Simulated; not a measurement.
A starting guess for TaSi₂:

```yaml
crystal:
  lattice:
    - [-1.63324, 1.63324, 3.99742]
    - [1.63324, -1.63324, 3.99742]
    - [1.63324, 1.63324, -3.99742]
  atoms:
    - { symbol: Ta, position: [0.00000, 0.00000, 0.00000] }
    - { symbol: Si, position: [0.33530, 0.33530, 0.00000] }
    - { symbol: Si, position: [0.66470, 0.66470, 0.00000] }
```

Q: What pressure and largest force component does PBE in a plane-wave PAW code find here?

A: 8.4 GPa and 0.37 eV/Å.

Q: Cell and atoms are relaxed under the start's symmetry. What changes?

A: The volume grows by 3.7 % and the energy changes by -21 meV/atom; space group I4/mmm. Structure at the end of this first relaxation, on a coarse k-mesh:
```yaml
crystal:
  lattice:
    - [-1.64004, 1.64004, 4.11197]
    - [1.64004, -1.64004, 4.11197]
    - [1.64004, 1.64004, -4.11197]
  atoms:
    - { symbol: Ta, position: [0.00000, 0.00000, 0.00000] }
    - { symbol: Si, position: [0.33136, 0.33136, 0.00000] }
    - { symbol: Si, position: [0.66864, 0.66864, 0.00000] }
```

The cell is a constructed one: a structure type filled with these elements; neither database checked (COD, Materials Project) lists it. COD files the formula under space group No. 180, 181, so this cell is another polymorph or a model. Its standing as an ambient phase is unchecked. The cell was relaxed with PBE under the symmetry of its start; its stability against distortions is not shown here. The run is not spin-polarised. Spin–orbit coupling is left out wherever it is not named.

Potentials: the later of the program's two PAW sets.
